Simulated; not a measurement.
The computed numbers are results of LDA, scalar-relativistic (no spin polarisation) in a plane-wave PAW code at 600 eV, 12×12×12 k-mesh, Gaussian smearing of 0.05 eV; PAW files: the program's generated set soft_2.

The calculation on XOs2, where X is one element, gave:

| Item | Value |
| --- | --- |
| Space group | Immm (No. 71) |
| Conventional cell | a = 2.989 Å, b = 5.053 Å, c = 8.530 Å, α = 90.00°, β = 90.00°, γ = 90.00° |
| Volume | 21.47 Å³/atom |
| Band gap | zero (metallic) |
| Density of states at the Fermi level | about 1 states/(eV·atom) |
| f electrons (orthogonalised atomic orbitals) | X 0.81 |
| Formation energy from the elements (0 K, uncorrected) | 1.33 eV/atom (unstable against the elements) |

Sites: X on 2a, Os on 4i.

Q: Which element is X?
A. Ra
B. Ac
C. Th
D. Pa

A: B. X is Ac, so the compound is AcOs2.

The cell came from substitution into a structure type; no database entry of this phase was matched, which doesn't show that none exists.

For elements this heavy, spin–orbit coupling would shift levels and gaps; it isn't included here.

Time and hardware: the LDA single point behind this (3 atoms in its input) took 23 s of wall time on 4 threads (processor not recorded). The program was a development build.
